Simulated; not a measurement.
Consider the following.

RbAu:
```cif
data_AuRb
_chemical_formula_sum 'Rb1 Au1'
_space_group_name_H-M_alt 'Pm-3m'
_space_group_IT_number 221
_space_group_name_Hall '-P 4 2 3'
_cell_length_a 4.09622
_cell_length_b 4.09622
_cell_length_c 4.09622
_cell_angle_alpha 90.000
_cell_angle_beta 90.000
_cell_angle_gamma 90.000
loop_
_atom_site_label
_atom_site_type_symbol
_atom_site_symmetry_multiplicity
_atom_site_Wyckoff_symbol
_atom_site_fract_x
_atom_site_fract_y
_atom_site_fract_z
_atom_site_occupancy
Rb1 Rb 1 b 0.50000 0.50000 0.50000 1
Au1 Au 1 a 0.00000 0.00000 0.00000 1
```

This is the r²SCAN-relaxed structure.

Problem. All from r²SCAN (plane waves, PAW), unless another level is named. Estimate the valence-band maximum.

Solution. at R.

Problem. Give the Z2 indices of the occupied bands with spin–orbit coupling.

Solution. 0;(000).

Problem. And the weight of the conduction-edge state by species (Voronoi cells)?

Solution. Au 55 %, Rb 45 %.

The workflow started from a Materials Project entry (that database holds measured and hypothetical structures alike); the Crystallography Open Database files this formula in space group No. 221, but the cells were not matched. Its standing as an ambient phase is unchecked. The cell was relaxed with r²SCAN under the symmetry of its start; whether a distortion lowers the energy is not shown. Scalar-relativistic: spin–orbit coupling is off unless named, which matters more the heavier the elements.

Potentials: the later of the program's two PAW sets.
